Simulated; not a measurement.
In plane-wave PAW r²SCAN, TaP in the tetragonal phase (I4_1md; Ta on 4a, P on 4a) relaxes to a = 3.323 Å, c = 11.395 Å. P has 6 nearest neighbours from 2.52 Å (trigonal prismatic). Its formation energy from the elements is -1.03 eV/atom, with no fitted shifts.

Electronic character: no gap, with almost no states at the Fermi level (zero-gap or semimetallic).

The workflow started from a Materials Project entry (that database holds measured and hypothetical structures alike); the Crystallography Open Database copy checked does not list it. COD files the formula under space group No. 141, so this cell is another polymorph or a model. Whether it is the stable phase at ambient conditions was not checked. The r²SCAN relaxation kept the symmetry of its start; whether a distortion lowers the energy is not shown. No spin polarisation was allowed. A small band overlap can be real or an error of a semilocal functional. The references are the lowest solids computed at this level, not always the standard phases. Spin–orbit coupling is left out wherever it is not named.

Potentials: the later of the program's two PAW sets.
